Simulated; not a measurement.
Data:

Relaxed TiPbO3 (cubic perovskite):

```
TiPbO3
1.0
    3.91951     0.00000     0.00000
    0.00000     3.91951     0.00000
    0.00000     0.00000     3.91951
Pb Ti O
1 1 3
Cartesian
  0.00000   0.00000   0.00000
  1.95976   1.95976   1.95976
  0.00000   1.95976   1.95976
  1.95976   1.95976   0.00000
  1.95976   0.00000   1.95976
```

In each cell atom 5 (O, nearest neighbour Ti at 1.960 Å; its periodic images, 3.9 Å or more away, move with it) moves by s·(1.000, 0.000, 0.000) (along Cartesian x), the rest being held.

Method: PBEsol (plane waves to 420 eV, PAW, scalar-relativistic). k mesh 7×7×7 (Γ-centred), Fermi-Dirac smearing 0.05 eV. Energies are smeared free energies. Spin-orbit coupling is left out, though Pb is heavy. The PAW data are the program's earlier set. This is a high-temperature form of TiPbO3. TiPbO3 is run without spin polarisation. TiPbO3 was relaxed with its symmetry unable to fall. The zero of ΔE is the undisplaced structure.

The scan covers s from -0.590 to 0.590 Å in 11 points.

Question: Is this a single well or a double well?

Answer: A single well with its minimum at or next to zero displacement.

Question: Is the energy the same for equal positive and negative displacements?

Answer: Even: the same for both signs. With its periodic images moving along, the atom's site symmetry in this cell is 4/mmm.

Question: What force acts on the atom along the line at s = -0.590 Å?

Answer: 2.72 eV/Å.

Question: What is the energy change at s = 0.590 Å?

Answer: 695 meV/cell.

Question: What is the force constant k = d²E/ds² of this move at s = 0?

Answer: 3.19 eV/Å².

(A displaced cell: forces are minus the slopes of the energy, force constants its curvatures, and phonons follow from these.)
